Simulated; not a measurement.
An input:

Input:
```yaml
crystal:
  lattice:
    - [0.0, 3.137913967, 3.137913967]
    - [3.137913967, 0.0, 3.137913967]
    - [3.137913967, 3.137913967, 0.0]
  atoms:
    - { symbol: Zr, position: [0.5, 0.5, 0.5] }
    - { symbol: Zr, position: [0.75, 0.75, 0.75] }
kpoints:
  mp_grid: { grid: [11, 11, 11] }
basis: { xc_grid: 2 }
hamiltonian:
  xc: pbe
  pseudopotentials: { paw: { folder: ./paw }, kind: paw }
scf:
  occupations: { method: gaussian, width: 0.1 }
relax:
  f_tol: 0.01
  max_steps: 60
  cell: { stress_tol: 0.008 }
output: { eigenvalues: true }
```

Question: How many symmetry operations and irreducible k-points will the run report?

Answer: 48 operations, 56 of 1331 k-points.

Question: With a cutoff of 420 eV, how many plane waves at Γ?

Answer: 1243.

It took very roughly 8 core-seconds on shared server cores.

Space group Fd-3m (diamond). The start of the workflow was typed in or built on a structure type; neither database checked (COD, Materials Project) lists it. It is not the phase usual at ambient conditions (space group No. 194). The PBE relaxation kept the symmetry of its start; its stability against distortions is not shown here. The run is not spin-polarised.

Potentials: the earlier of the program's two PAW sets.

The program is a plane-wave DFT code.
